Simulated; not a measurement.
With PBE (plane waves, PAW), NaTaO3 in the cubic perovskite structure (Pm-3m) relaxes to a = 3.977 Å. Na has 12 nearest neighbours from 2.81 Å (cuboctahedral); Ta has 6 nearest neighbours from 1.99 Å (octahedral). Against the elements it lies at -2.62 eV/atom, with no fitted shifts.

The Kohn–Sham gap is 2.32 eV (indirect). The valence maximum lies at R and the conduction minimum at Γ.

The bulk modulus is 194 GPa.

The workflow started from a Materials Project entry (that database holds measured and hypothetical structures alike); the Crystallography Open Database files this formula in space group No. 221, but the cells were not matched. Its standing as an ambient phase is unchecked. The cell was relaxed with PBE under the symmetry of its start; its stability against distortions is not shown here. No spin polarisation was allowed. The references are the lowest solids computed at this level, not always the standard phases (solids in place of the gases). Scalar-relativistic: spin–orbit coupling is off unless named, which matters more the heavier the elements.

Potentials: the later of the program's two PAW sets.
